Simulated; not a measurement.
## Convex hull of Ba–Ru–S

Method: DFT PBE, scalar-relativistic, plane waves, PAW. Settings: cutoff 420 eV, Γ-centred meshes spaced at most about 0.3 Å⁻¹, and about 0.25 Å⁻¹ or finer for metals (2π included), Gaussian smearing. Spin is collinear in cells that carry moments; the others ran without spin or lost their moments.

The zero of energy is the elements' standard structures at the same level; no fitted shifts are applied.

All energies are static (0 K, no zero-point motion). The k mesh leaves some 4 meV/atom of noise in the energy of each metallic cell. Kohn–Sham gaps at this level usually fall short of measured ones. A magnetic state wasn't ruled out in cells without spin, among them Ba3S I4/mmm, Ba2S I4_1/amd, Ba3S2 R-3c, Ba3S4 Pm-3m, BaS4 P4/mmm. The reference form of S is held partly by dispersion forces, which this level lacks. The magnetic state reached may not be the lowest.

Database cells and invented structures were relaxed alike (other known phases may be missing); the table has the lowest at each composition. The Crystallography Open Database lists cells of BaS3 in space groups or compositions that no row was matched to. With those missing, distances from the hull are lower bounds, and a phase on this hull needn't be on the true one. Materials Project cells can be hypothetical. The lowest database cells of Ba (-0.001) and S (-0.001) lie slightly below the reference, and the hull starts from those values.

```csv
phase,lowest structure,reached from,V (Å³/atom),ΔE_f (eV/atom),"above hull (eV/atom, at least)",gap on mesh (eV),sum of site moments (μB/atom)
Ba4Ru,P-43m (No. 215),SnI4 type (P-43m),53.5,0.256,0.257,0.00,-
Ba3Ru,Pm-3m (No. 221),anti-ReO3 type (Pm-3m),53.5,0.325,0.326,0.00,-
Ba2Ru,P-3m1 (No. 164),NiTe2 type (P-3m1),41.6,0.534,0.535,0.00,0.09
BaRu,P-6m2 (No. 187),close-packed layers stacked AB,25.0,1.135,1.136,0.00,0.00
BaRu2,P6/mmm (No. 191),AlB2 type (P6/mmm),26.0,0.408,0.408,0.00,-
BaRu3,Fm-3m (No. 225),ErH3 type (Fm-3m),18.2,1.105,1.105,0.00,0.69
Ba3S,I4/mmm (No. 139),TiAl3 (D0_22) type (I4/mmm),41.5,-0.400,0.667,0.00,-
Ru3S,Pm-3m (No. 221),Cu3Au (L1_2) type (Pm-3m),13.7,0.615,0.827,0.00,-
Ba2S,I4_1/amd (No. 141),"a relaxed cell, shaken at random and relaxed again",44.4,-1.322,0.100,0.00,-
Ru2S,Fm-3m (No. 225),fluorite type (Fm-3m),14.1,0.107,0.389,0.00,-
Ba3S2,R-3c (No. 167),anti-corundum type (R-3c),39.0,-1.592,0.115,0.00,-
BaS,Fm-3m (No. 225),a cell as deposited in COD,33.2,-2.133,0.000,2.23,-
RuS,P6/mmm (No. 191),CoSn type (P6/mmm),15.5,0.166,0.590,0.00,0.00
Ba3S4,Pm-3m (No. 221),ordered vacancies on the cation sites of rock salt,36.9,-1.398,0.446,0.00,-
Ba2S3,I4_1md (No. 109),a Materials Project cell,29.5,-1.668,0.060,1.56,-
Ru2S3,P-6m2 (No. 187),random cell,16.4,-0.251,0.257,0.00,-
BaS2,C2/c (No. 15),a cell as deposited in COD,30.0,-1.459,0.000,1.55,-
RuS2,Pa-3 (No. 205),a Materials Project cell,15.0,-0.564,0.000,0.59,-
BaS3,P-42_1m (No. 113),a Materials Project cell,25.5,-1.089,0.005,1.42,-
RuS3,Pm-3m (No. 221),ReO3 type (Pm-3m),24.8,0.610,1.033,0.00,-
BaS4,P4/mmm (No. 123),ordered vacancies on the cation sites of fluorite,32.1,-0.631,0.245,0.00,-
BaRuS3,Pm-3m (No. 221),CsPbBr3 type (Pm-3m),22.1,-0.771,0.421,0.00,0.42
```

On the hull of the phases computed: BaS, BaS2, RuS2. The deepest is BaS at -2.133 eV/atom. Within 10 meV/atom of the hull, too near to call: BaS3.

Ba2S3 in this cell would release 60 meV/atom by parting into 60.0 % BaS2 + 40.0 % BaS (shares of atoms). Ba2S in this cell would release 100 meV/atom by parting into 33.3 % Ba + 66.7 % BaS (shares of atoms). Ba3S2 in this cell would release 115 meV/atom by parting into 20.0 % Ba + 80.0 % BaS (shares of atoms). Some structure types and database cells were kept out of the candidates from the start, so a known form may be missing.
